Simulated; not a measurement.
The relaxed structure here is a generated cell of Zr3Si: the first start was made by placing the elements on the sites of a structure type, and the end was not matched to a known phase here, so it may be hypothetical.

A relaxed structure of Zr3Si. Space group Pm-3m (No. 221), Cu3Au type. The numbers are results of r2SCAN (plane waves to 500 eV, PAW, scalar-relativistic), not measurements.

```xyz
4
Lattice="4.3047 0.0000 0.0000 0.0000 4.3047 0.0000 0.0000 0.0000 4.3047" Properties=species:S:1:pos:R:3 pbc="T T T"
Si     2.1523     2.1523     2.1523
Zr     0.0000     0.0000     2.1523
Zr     2.1523     0.0000     0.0000
Zr     0.0000     2.1523     0.0000
```

```json
{
 "volume_per_atom": "19.94 Å³",
 "band_gap": "zero (metallic)",
 "Density of states at the Fermi level": "about 0.75 states/eV/atom (0.05 eV Fermi–Dirac broadening, 11×11×11 k-mesh)",
 "shortest_distances": "Si–Zr 3.04 Å; Zr–Zr 3.04 Å",
 "k-mesh": "11×11×11"
}
```

No spin polarisation in the result.

The run could not lose the symmetry of its start; a randomly shaken copy of 8 atoms returns to this structure.

All atoms sit on sites fixed by symmetry, so only the cell could relax.
